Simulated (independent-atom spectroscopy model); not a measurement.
K₄V₅CdClO₁₅: ion backscattering

Material: K₄V₅CdClO₁₅, density 2.812 g/cm³ (from a DFT-relaxed cell). Simulated ion backscattering from a thin film (Rutherford cross sections with L'Ecuyer screening, mean atomic weights, no energy loss or resonances); ideal resolution, and atoms about as light as the ion give no peak.

Conditions: 1.5 MeV ⁴He ions, scattering angle 160°.

```csv
energy (keV),assignment,relative intensity,kinematic factor,cross section (b/sr)
556,O,32.6,0.3708,0.139
966,Cl,10.8,0.6441,0.689
1007,K,54.2,0.6713,0.864
1105,V,100.0,0.7368,1.27
1306,Cd,87.3,0.8709,5.56
```

Problem. How do the shares of the listed intensity compare with the atomic fractions?

Solution. V: 35.1 % of the intensity, 19.2 % of the atoms; Cd: 30.6 % of the intensity, 3.8 % of the atoms; K: 19.0 % of the intensity, 15.4 % of the atoms; O: 11.4 % of the intensity, 57.7 % of the atoms; Cl: 3.8 % of the intensity, 3.8 % of the atoms. The Rutherford cross section grows roughly as Z².
